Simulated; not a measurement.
SnSe2:
```xyz
3
Lattice="3.8290 0.0000 0.0000 -1.9145 3.3160 0.0000 0.0000 0.0000 6.2850" Properties=species:S:1:pos:R:3 pbc="T T T"
Sn     0.0000     0.0000     0.0000
Se     0.0000     2.2107     1.5736
Se     1.9145     1.1053     4.7113
```

Relaxed with r²SCAN+D4.

Problem. Give charges and volumes of the independent atoms from Bader basins, r²SCAN+D4 in a plane-wave PAW code.

Solution. 

```csv
atom,Bader charge (e),Bader volume (Å³)
Sn1,+1.38,16.7
Se2,-0.69,31.6
```

Space group P-3m1 (CdI2 type). The r²SCAN+D4 relaxation kept the symmetry of its start. Spin–orbit coupling is left out wherever it is not named.

Potentials: the later of the program's two PAW sets.
